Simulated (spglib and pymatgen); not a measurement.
NaH in Fm-3m

Space group Fm-3m (No. 225); a = b = c = 4.7728 Å, α = β = γ = 90.00°

```json
[
 {"atom": "Na", "site": "4a", "symmetry": "m-3m", "x": "0.0000", "y": "0.0000", "z": "0.0000"},
 {"atom": "H", "site": "4b", "symmetry": "m-3m", "x": "0.5000", "y": "0.5000", "z": "0.5000"}
]
```

Question: Generate every atomic position in the conventional cell.

Answer: 8 atoms, in fractional coordinates:

```csv
atom,x,y,z
Na,0.0000,0.0000,0.0000
Na,0.0000,0.5000,0.5000
Na,0.5000,0.0000,0.5000
Na,0.5000,0.5000,0.0000
H,0.0000,0.0000,0.5000
H,0.0000,0.5000,0.0000
H,0.5000,0.0000,0.0000
H,0.5000,0.5000,0.5000
```

Coordinates from mp-23870 of the Materials Project (computed, not measured). (spglib and pymatgen; tolerance 0.01 Å.)
